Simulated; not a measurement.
AlGaN2:
Space group P-4m2 (No. 115); a = 3.143 Å, b = 3.143 Å, c = 4.423 Å, α = 90.00°, β = 90.00°, γ = 90.00°

```
atom  site  symmetry       x       y       z
----  ----  --------  ------  ------  ------
Al      1c      -4m2  0.5000  0.5000  0.5000
Ga      1a      -4m2  0.0000  0.0000  0.0000
N       2g      2mm.  0.0000  0.5000  0.2604
```

Relaxed at zero pressure with plane-wave PAW PBEsol.

Problem. The volume is raised by 9 % and shape and atoms relax at that volume. What pressure results, and how do the axes share the change?

Solution. -14.0 GPa; a 2.9 %, b 2.9 %, c 3.0 %; the energy rises by 46 meV/atom.

Problem. The gap sampled on the k-mesh is 2.78 eV before. And after?

Solution. 2.16 eV.

Problem. Give the new structure.

Solution. 
Space group P-4m2 (No. 115); a = b = 3.2327 Å, c = 4.5562 Å, α = β = γ = 90.00°

```tsv
atom	site	symmetry	x	y	z
Al	1c	-4m2	0.5000	0.5000	0.5000
Ga	1a	-4m2	0.0000	0.0000	0.0000
N	2g	2mm.	0.0000	0.5000	0.2603
```

The phase is kept; no other phase was compared at this pressure.

The first step of the workflow began from a Materials Project structure, measured or hypothetical; the Crystallography Open Database copy checked does not list it. With Al and Ga taken as one species the cell has the higher symmetry F-43m, so it may be an ordered model of a mixed-site phase. Whether it is the stable phase at ambient conditions was not checked. The PBEsol relaxation kept the symmetry of its start; its stability against distortions is not shown here. Spin–orbit coupling is left out wherever it is not named.

Potentials: the later of the program's two PAW sets.
